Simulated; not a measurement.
**InAs2 and its competing phases**

Theory: DFT PBE, scalar-relativistic, plane waves, PAW. Settings: cutoff 420 eV, Γ-centred meshes spaced at most about 0.3 Å⁻¹, and about 0.25 Å⁻¹ or finer for metals (2π included), Gaussian smearing. No spin polarisation.

The zero of energy is the elements' standard structures at the same level; no fitted shifts are applied.

These are static total energies at zero pressure. The reference form of As is held partly by dispersion forces, which this level lacks.

The competitors are the elements and 2 reference phases of this chemical system (from databases or known types: In3As, InAs), relaxed at the same level; other known phases may be missing.

The candidate was reached from: MgSn2 type (P6_3/mmc).

```
CELL_PARAMETERS angstrom
3.62549 0.00000 0.00000
-1.81275 3.13977 0.00000
0.00000 0.00000 13.55988
ATOMIC_POSITIONS crystal
In 0.66667 0.33333 0.25000
In 0.33333 0.66667 0.75000
As 0.33333 0.66667 0.44723
As 0.33333 0.66667 0.05277
As 0.66667 0.33333 0.94723
As 0.66667 0.33333 0.55277
```

The lowest competing mixture at this composition:

```json
{"phase": "As", "space group": "-", "source": "element", "share of atoms": "0.3333", "ΔE_f (eV/atom)": "-0.0005"}
{"phase": "InAs", "space group": "F-43m (No. 216)", "source": "Materials Project", "share of atoms": "0.6667", "ΔE_f (eV/atom)": "-0.244"}
```

The lowest database cell of As (-0.0005) lies slightly below the reference, hence the non-zero entry.

**Question.** What are the hull's energy here, the candidate's formation energy and its margin?

**Answer.** The hull lies at -0.163 eV/atom, the weighted sum of the last column. The candidate has 0.081 eV/atom, which is 0.24 eV/atom above it. The candidate matches no cell in the subsets of the Crystallography Open Database and the Materials Project at hand. The margin is far too high for a likely synthesis. It holds As–As nets (shortest 2.54 Å).
